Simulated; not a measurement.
ZnSiP₂:
```
ZnSiP2
1.0
   -2.68864     2.68864     5.23304
    2.68864    -2.68864     5.23304
    2.68864     2.68864    -5.23304
Zn Si P
2 2 4
Direct
  0.75000   0.25000   0.50000
  0.00000   0.00000   0.00000
  0.25000   0.75000   0.50000
  0.50000   0.50000   0.00000
  0.14176   0.12500   0.51676
  0.60824   0.62500   0.48324
  0.37500   0.85824   0.98324
  0.87500   0.39176   0.01676
```

Relaxed with r²SCAN. Special points in fractions of this cell's reciprocal vectors: Γ (0.000, 0.000, 0.000); X (0.000, 0.000, 0.500); P (0.250, 0.250, 0.250); N (0.000, 0.500, 0.000); M (0.500, 0.500, -0.500); S (0.316, 0.684, -0.316); S0 (-0.316, 0.316, 0.316); R (-0.132, 0.132, 0.500); G (0.500, 0.500, -0.132).

Task: List the band energies nearest the valence-band maximum at these points for DFT-r²SCAN with PAW potentials.

Result: In eV from the valence-band maximum; about four levels below and three above (degenerate sets whole), none deeper than 8.9 eV; points with the same levels are listed once.

```
k                         below                above
-  ----------------------------  -------------------
Γ  -2.44 -2.44 -0.13 -0.13 0.00       1.55 2.17 3.17
X       -1.09 -1.09 -0.58 -0.58  2.35 2.35 3.49 3.49
P       -1.10 -1.10 -0.93 -0.93  3.03 3.03 3.35 3.35
N       -2.23 -1.82 -1.50 -0.81       3.03 3.16 3.30
M       -1.96 -1.96 -1.17 -1.17  1.77 1.77 1.98 1.98
S       -2.30 -2.10 -1.05 -0.61       1.90 3.16 3.29
R       -1.19 -1.19 -0.92 -0.92  2.66 2.66 3.83 3.83
```

Space group I-42d (chalcopyrite). The cell was relaxed with r²SCAN under the symmetry of its start.

Potentials: the later of the program's two PAW sets.
